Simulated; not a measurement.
MgO:
```
MgO
1.0
    0.00000     2.10748     2.10748
    2.10748     0.00000     2.10748
    2.10748     2.10748     0.00000
Mg O
1 1
Direct
  0.00000   0.00000   0.00000
  0.50000   0.50000   0.50000
```

Relaxed with PBEsol.

Task: Give the optical modes at the zone centre with their infrared activity from DFPT, DFT-PBEsol with PAW potentials.

Result: Transverse frequencies, without the LO–TO term; a row sums one degenerate level.

| ω (cm⁻¹) | degeneracy | IR ((D/Å)²/amu) | activity | symmetry |
|---|---|---|---|---|
| 387 | 3 | 28.14 | IR | T1u |

Task: How high does the top mode go among those that the LO–TO term moves?

Result: 692 cm⁻¹ for q along x.

Space group Fm-3m (rock salt). The cell was relaxed with PBEsol under the symmetry of its start; phonons on a q-mesh show no instability. The volume moved by -16 % from the start of the relaxation.

Potentials: the earlier of the program's two PAW sets. The files were generated under PBE; for other functionals the program regenerates the frozen cores, and for LDA and PBEsol the local potential too.
